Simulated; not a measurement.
In plane-wave PAW LDA, GeI$_{2}$ in the CdI2 type structure (P-3m1) relaxes to a = 4.147 Å, c = 6.645 Å. Ge has 6 nearest neighbours from 2.95 Å (octahedral); I has 3 nearest neighbours from 2.95 Å (trigonal pyramidal). Against the elements it lies at -0.32 eV/atom, with no fitted shifts.

It is gapped at this level: 1.73 eV (smallest direct gap 1.73 eV). The valence maximum lies on the H–A line, 95 % of the way from H and the conduction minimum at A. The electron mass is 0.18, 0.18, 1.0 mₑ (principal values).

An equation-of-state fit gives a bulk modulus of 18.8 GPa. The relaxed-ion elastic constants in GPa are C11 = 48.3, C12 = 12.9, C13 = 11.0, C14 = -3.9, C33 = 27.0, C44 = 8.6. The elastic constants imply a Debye temperature near 151 K. Without the LO–TO term the highest mode at Γ lies at 179 cm⁻¹.

The workflow started from an entry of the Crystallography Open Database (COD), which files this formula under 2 space groups. Whether it is the stable phase at ambient conditions was not checked. Symmetry was held in the LDA relaxation; of distortions, only those at the zone centre were tested. A crystal of weakly bound layers computed without a dispersion correction: the cell and the soft elastic constants depend strongly on that. The references are the lowest solids computed at this level, not always the standard phases. Scalar-relativistic: spin–orbit coupling is off unless named, which matters more the heavier the elements.

Potentials: the later of the program's two PAW sets.
